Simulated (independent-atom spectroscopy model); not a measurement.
## X-ray reflectivity of Si₃N₄ / TiO₂ / SiC

Model calculation of the specular X-ray reflectivity by Parratt recursion with Névot-Croce roughness and Henke factors; no beam divergence or background; θ is the grazing angle of incidence, not 2θ. Photon energy 8047.8 eV; layers from the top.

| layer | density (g/cm³) | thickness (nm) | roughness of its top (nm) |
| --- | --- | --- | --- |
| Si₃N₄ | 2.77 | 12.5 | 0.84 |
| TiO₂ | 3.82 | 30.8 | 0.53 |
| SiC | 3.21 | substrate | 0.65 |

(θ (°), log₁₀ R): (0.070, 0.00), (0.090, -0.01), (0.110, -0.01), (0.130, -0.01), (0.150, -0.01), (0.170, -0.01), (0.190, -0.02), (0.210, -0.02), (0.230, -0.03), (0.250, -0.06), (0.270, -0.23), (0.290, -1.39), (0.310, -1.87), (0.330, -2.14), (0.350, -1.69), (0.370, -1.53), (0.390, -1.68), (0.410, -1.85), (0.430, -1.81), (0.450, -1.84), (0.470, -2.05), (0.490, -2.36), (0.510, -2.53), (0.530, -2.57), (0.550, -2.78), (0.570, -3.28), (0.590, -3.52), (0.610, -3.18), (0.630, -3.11), (0.650, -3.24), (0.670, -3.26), (0.690, -3.07), (0.710, -2.97), (0.730, -3.02), (0.750, -3.19), (0.770, -3.33), (0.790, -3.33), (0.810, -3.33), (0.830, -3.47), (0.850, -3.80), (0.870, -4.20), (0.890, -4.25), (0.910, -4.22), (0.930, -4.45), (0.950, -4.81), (0.970, -4.45), (0.990, -4.12), (1.010, -4.04), (1.030, -4.12), (1.050, -4.23)

The reflectivity stays below one half from 0.29° on. Away from its ends the grid shows 6 minima deeper than 0.02 in log₁₀ R, and log₁₀ R is -4.2 at 1.05°.
